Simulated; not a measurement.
Si (diamond, space group No. 227) under volume change, HSE06 in a plane-wave PAW code, scaled uniformly.

```json
[
 {"V (Å³/atom)": "18.310", "E − E(relaxed) (meV/atom)": "58.8", "P (GPa)": "11.28", "gap on the k-mesh (eV)": "0.95"},
 {"V (Å³/atom)": "18.913", "E − E(relaxed) (meV/atom)": "___", "P (GPa)": "___", "gap on the k-mesh (eV)": "___"},
 {"V (Å³/atom)": "19.517", "E − E(relaxed) (meV/atom)": "5.9", "P (GPa)": "3.20", "gap on the k-mesh (eV)": "1.08"},
 {"V (Å³/atom)": "20.120", "E − E(relaxed) (meV/atom)": "0.0", "P (GPa)": "0.00", "gap on the k-mesh (eV)": "1.14"},
 {"V (Å³/atom)": "20.724", "E − E(relaxed) (meV/atom)": "5.3", "P (GPa)": "-2.74", "gap on the k-mesh (eV)": "1.19"},
 {"V (Å³/atom)": "21.328", "E − E(relaxed) (meV/atom)": "20.1", "P (GPa)": "-5.08", "gap on the k-mesh (eV)": "1.24"},
 {"V (Å³/atom)": "21.931", "E − E(relaxed) (meV/atom)": "___", "P (GPa)": "___", "gap on the k-mesh (eV)": "___"}
]
```

### Question
Fill in the missing entries.

### Answer

- 18.913, E − E(relaxed) (meV/atom): 24.8
- 18.913, P (GPa): 6.93
- 18.913, gap on the k-mesh (eV): 1.02
- 21.931, E − E(relaxed) (meV/atom): 43.1
- 21.931, P (GPa): -7.08
- 21.931, gap on the k-mesh (eV): 1.28

### Question
What does a third-order Birch–Murnaghan fit give for V₀, B₀ and B′?

### Answer
V₀ = 20.12 Å³/atom, B₀ = 98.3 GPa, B′ = 4.2.

### Question
How does the gap respond to pressure near equilibrium?

### Answer
dE_g/d ln V ≈ 1.8 eV, so dE_g/dP = −(dE_g/d ln V)/B₀ ≈ -18 meV/GPa (for the gap sampled on this mesh).

Space group Fd-3m (diamond). The cell was relaxed with HSE06 under the symmetry of its start.

Potentials: the earlier of the program's two PAW sets. The files were generated under PBE; for other functionals the program regenerates the frozen cores, and for LDA and PBEsol the local potential too.
